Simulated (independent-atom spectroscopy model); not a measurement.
**X-ray reflectivity of Zr / Ru / NiO / Cu / GaAs**

Calculated: specular X-ray reflectivity by Parratt recursion with Névot-Croce roughness and Henke factors; no beam divergence or background; θ is the grazing angle of incidence, not 2θ. Photon energy 6930.3 eV; layers from the top.

```
layer  density (g/cm³)  thickness (nm)  roughness of its top (nm)
   Zr             6.14            54.3                       0.54
   Ru            11.88            6.19                       0.99
  NiO             6.03            25.3                       0.99
   Cu             8.24              30                       0.73
 GaAs             5.32       substrate                       0.45
```

(θ (°), log₁₀ R): (0.060, -0.01), (0.070, -0.01), (0.080, -0.01), (0.090, -0.02), (0.100, -0.02), (0.110, -0.02), (0.120, -0.02), (0.130, -0.02), (0.140, -0.02), (0.150, -0.03), (0.160, -0.03), (0.170, -0.03), (0.180, -0.03), (0.190, -0.04), (0.200, -0.04), (0.210, -0.04), (0.220, -0.04), (0.230, -0.05), (0.240, -0.05), (0.250, -0.05), (0.260, -0.06), (0.270, -0.06), (0.280, -0.07), (0.290, -0.07), (0.300, -0.08), (0.310, -0.08), (0.320, -0.09), (0.330, -0.10), (0.340, -0.11), (0.350, -0.13), (0.360, -0.15), (0.370, -0.18), (0.380, -0.23), (0.390, -0.32), (0.400, -0.45), (0.410, -0.53), (0.420, -0.73), (0.430, -0.94), (0.440, -0.71), (0.450, -0.75), (0.460, -1.15), (0.470, -1.63), (0.480, -1.14), (0.490, -0.87), (0.500, -0.87), (0.510, -1.12), (0.520, -2.35), (0.530, -1.61), (0.540, -1.11), (0.550, -1.01)

The reflectivity stays below one half from 0.39° on. Away from its ends the grid shows 3 minima deeper than 0.02 in log₁₀ R, and log₁₀ R is -1.0 at 0.55°.
